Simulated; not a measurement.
Consider the following.

NaInSe2:
```yaml
crystal:
  lattice:
    - [2.01879, 1.16555, 7.05685]
    - [-2.01879, 1.16555, 7.05685]
    - [0.00000, -2.33110, 7.05685]
  atoms:
    - { symbol: Na, position: [0.50000, 0.50000, 0.50000] }
    - { symbol: In, position: [0.00000, 0.00000, 0.00000] }
    - { symbol: Se, position: [0.74023, 0.74023, 0.74023] }
    - { symbol: Se, position: [0.25977, 0.25977, 0.25977] }
```

This is the PBE-relaxed structure.

Q: All from PBE in a plane-wave PAW code, unless another level is named. Predict the formation energy from the elements (no fitted shifts).

A: -0.80 eV/atom.

Q: Predict the smallest direct gap on the standard path.

A: 1.13 eV.

Q: Predict the band gap.

A: 0.98 eV (indirect).

Space group R-3m. The first step of the workflow began from a Materials Project structure, measured or hypothetical; the Crystallography Open Database files this formula in space group No. 166, but the cells were not matched. Whether it is the stable phase at ambient conditions was not checked. The PBE relaxation kept the symmetry of its start; whether a distortion lowers the energy is not shown. The references are the lowest solids computed at this level, not always the standard phases. Spin–orbit coupling is left out wherever it is not named.

Potentials: the later of the program's two PAW sets.
